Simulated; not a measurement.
## Fields on a plane of K2S (anti-fluorite)

```
CELL_PARAMETERS angstrom
      0.00000     3.70316     3.70316
      3.70316     0.00000     3.70316
      3.70316     3.70316     0.00000
ATOMIC_POSITIONS crystal
  K  0.75000 0.75000 0.75000
  K  0.25000 0.25000 0.25000
  S  0.00000 0.00000 0.00000
```

The slice is a {110} plane (indices of the conventional cell) through the point (0.000, 0.000, 0.000) (fractional), spanned by u = [100] and v = [1 -1 -1] in vectors of this cell: u (5.24 Å) and v (7.41 Å, at 90° to u). It covers one period; positions are fractions (u, v).

Atoms on it: K at (0.50, 0.25); K at (0.50, 0.75); S at (0.00, 0.00).

The numbers are results of r2SCAN (plane waves to 500 eV, PAW, scalar-relativistic), not measurements. k mesh 8×8×8. These are valence fields of a PAW run, semicore shells included where kept as valence: close to a nucleus they are smooth pseudo fields. K2S was relaxed with its symmetry unable to fall.

```
|%%%%%%**++==========++**%%%%|
|%%%%##**++++******++++**##%%|
|##****++++**%%%%%%**++++****|
|++++++++**%%@@@@@@%%**++++++|
|========**%%@@@@@@%%**======|
|------==**%%@@@@@@%%**==----|
|::::::--++**%%%%%%**++--::::|
|....::::--++******++--::::..|
|......::::--======--::::....|
|......::::----------::::....|
|......::::--======--::::....|
|....::::--++******++--::::..|
|::::::--++**%%%%%%**++--::::|
|------==**%%@@@@@@%%**==----|
|========**%%@@@@@@%%**======|
|++++++++**%%@@@@@@%%**++++++|
|##****++++**%%%%%%**++++****|
|%%%%##**++++******++++**##%%|
|%%%%%%**++==========++**%%%%|
|  %%%%##++==------==++##%%%%|
```
Scale: ten equal steps from -3.00 (start of ' ') to 0.60 (end of '@'), in the order ' .:-=+*#%@'. Values: log₁₀ of the valence density in e/Å³. The map has 14 points along u (two characters each, u = 0 at the left) and 20 along v (v = 0 in the bottom row). The scale is logarithmic, as a density can span decades between atoms and voids; values under 0.001 e/Å³ are set to 0.001.

```
v \ u  0.00  0.14  0.29  0.43  0.57  0.71  0.86
-----  ----  ----  ----  ----  ----  ----  ----
0.90   0.85  0.85  0.11  0.36  0.36  0.11  0.85
0.80   0.75  0.45  0.22  0.86  0.86  0.22  0.45
0.70   0.30  0.03  0.50  0.87  0.87  0.50  0.03
0.60   0.01  0.01  0.03  0.47  0.47  0.03  0.01
0.50   0.01  0.01  0.01  0.01  0.01  0.01  0.01
0.40   0.01  0.01  0.03  0.47  0.47  0.03  0.01
0.30   0.30  0.03  0.50  0.87  0.87  0.50  0.03
0.20   0.75  0.45  0.22  0.86  0.86  0.22  0.45
0.10   0.85  0.85  0.11  0.36  0.36  0.11  0.85
0.00      x  0.85  0.67  0.02  0.02  0.67  0.85
```

Values: electron localisation function (ELF). Points within 0.5 Å of a nucleus are blanked (x), as the pseudised field means little there.
